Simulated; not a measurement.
Mo2N in space group R-3m (No. 166; Mo on 6c, N on 3a) at seven volumes, LDA (plane waves, PAW), shape and atoms relaxed at each. One row is withheld.

```json
[
 {"V (Å³/atom)": "10.516", "P (GPa)": "?"},
 {"V (Å³/atom)": "10.863", "P (GPa)": "24.44"},
 {"V (Å³/atom)": "11.209", "P (GPa)": "11.22"},
 {"V (Å³/atom)": "11.556", "P (GPa)": "-0.03"},
 {"V (Å³/atom)": "11.903", "P (GPa)": "-9.57"},
 {"V (Å³/atom)": "12.249", "P (GPa)": "-17.68"},
 {"V (Å³/atom)": "12.596", "P (GPa)": "-24.53"}
]
```

Problem. Fit the shown pressures and predict the withheld one.

Solution. P = (3/2)B₀(x^(7/2) − x^(5/2))[1 + (3/4)(B′ − 4)(x − 1)] with x = (V₀/V)^(2/3). Least squares on the six rows gives V₀ = 11.555 Å³/atom, B₀ = 345 GPa, B′ = 4.47. At V = 10.516, x = 1.0648 and P = 40.15 GPa. The run itself gave 39.95 GPa.

The workflow started from a Materials Project entry (that database holds measured and hypothetical structures alike); the Crystallography Open Database copy checked does not list it. COD files the formula under space group No. 141, so this cell is another polymorph or a model. Whether it is the stable phase at ambient conditions was not checked. Symmetry was held in the LDA relaxation; of distortions, only those at the zone centre were tested. No spin polarisation was allowed.

Potentials: the earlier of the program's two PAW sets. The files were generated under PBE; for other functionals the program regenerates the frozen cores, and for LDA and PBEsol the local potential too.
